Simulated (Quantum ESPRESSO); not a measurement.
## Kohn-Sham bands of MoSe2 monolayer

```
MoSe2
1.0
    3.32604     0.00000     0.00000
   -1.66302     2.88044     0.00000
    0.00000     0.00000    17.30606
Mo Se
1 2
Direct
  0.00000   0.00000   0.00000
  0.66667   0.33333   0.90448
  0.66667   0.33333   0.09552
```

Cell from Materials Project (mp-1018807), symmetrised, no further relaxation. Method: PBEsol plane waves in Quantum ESPRESSO 7.5 (PseudoDojo norm-conserving files, 69 Ry, no spin polarisation, no spin-orbit coupling), Bloch states on a 12×12×1 mesh through Γ, Wannier90 4.0.1. Density: 12×12×1 mesh, cold smearing 0.01 Ry. The layer is cut from the bulk entry, unrelaxed, and repeats every 17.3 Å along c. Spin-orbit coupling, left out, would split the p-like bands by a few tenths of an eV.

Question: List the Kohn-Sham levels between −8 and 4.4 eV relative to the valence-band maximum at the high-symmetry points, as a band run of pw.x on that density gives them (levels within 2 meV counted together).

Answer: 
```tsv
point	k (reciprocal lattice)	levels (eV)
Γ	0.000 0.000 0.000	-5.37, -2.19 (×2), -1.73, -1.19 (×2), -0.17, 2.85 (×2), 3.11 (×2)
M	0.500 0.000 0.000	-5.62, -4.69, -3.80, -2.78, -1.79, -0.70, -0.68, 1.86, 2.29, 3.55, 4.07
K	0.333 0.333 0.000	-5.00, -4.48, -3.95, -3.38, -2.89, -2.03, 0.00, 1.42, 2.65, 3.09, 4.36
```
